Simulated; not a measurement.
## Computed map of one atom of the cell: TiPbO3 (cubic perovskite)

TiPbO$_{3}$ (cubic perovskite)

```
TiPbO3
1.0
    3.93504     0.00000     0.00000
    0.00000     3.93504     0.00000
    0.00000     0.00000     3.93504
Pb Ti O
1 1 3
Direct
  0.00000   0.00000   0.00000
  0.50000   0.50000   0.50000
  0.00000   0.50000   0.50000
  0.50000   0.50000   0.00000
  0.50000   0.00000   0.50000
```

Two-dimensional scan of atom 5 (O, nearest neighbour Ti at 1.968 Å; its periodic images, 3.9 Å or more away, move with it): u runs along (1.000, 0.000, 0.000), v along (0.000, 0.000, 1.000) (Cartesian). Cell and other atoms are fixed.

The numbers are results of r2SCAN (plane waves to 500 eV, PAW, scalar-relativistic), not measurements. k mesh 7×7×7 (Γ-centred), Fermi-Dirac smearing 0.05 eV. The energy includes the smearing's −TS. Fu and Fv are the components of the force on the atom. Spin-orbit coupling is left out, though Pb is heavy. This is a high-temperature form of TiPbO3. TiPbO3 is run without spin polarisation. TiPbO3 was relaxed with its symmetry unable to fall. ΔE is measured from the undisplaced structure. Axes are in Å.

ΔE (meV/cell), with u across and v down:

```
v \ u   -0.300  -0.150  0.000  0.150  0.300
------  ------  ------  -----  -----  -----
-0.300     364     217    171    217    364
-0.150     217      83     41     83    217
0.000      171      41      0     41    171
0.150      217      83     41     83    217
0.300      364     217    171    217    364
```

Fu (eV/Å), with u across and v down:

```csv
v \ u,-0.300,-0.150,0.000,0.150,0.300
-0.300,1.37,0.62,0.00,-0.62,-1.37
-0.150,1.24,0.57,0.00,-0.57,-1.24
0.000,1.20,0.55,0.00,-0.55,-1.20
0.150,1.24,0.57,0.00,-0.57,-1.24
0.300,1.37,0.62,0.00,-0.62,-1.37
```

Read from the data:

| Item | Result |
|---|---|
| Principal force constants in the plane (five-point differences of the forces) | 3.6 eV/Å², isotropic |
| Centre of the map | a minimum |
| Lowest place on the grid | u = 0.000 Å, v = 0.000 Å (0 meV/cell) |
| Highest place on the grid, met at several equal points | u = -0.300 Å, v = -0.300 Å; u = 0.300 Å, v = -0.300 Å; u = -0.300 Å, v = 0.300 Å; u = 0.300 Å, v = 0.300 Å (364 meV/cell) |

(For displaced atoms, the force is minus the slope of the energy, and its curvature is a force constant, which sets phonon frequencies.)
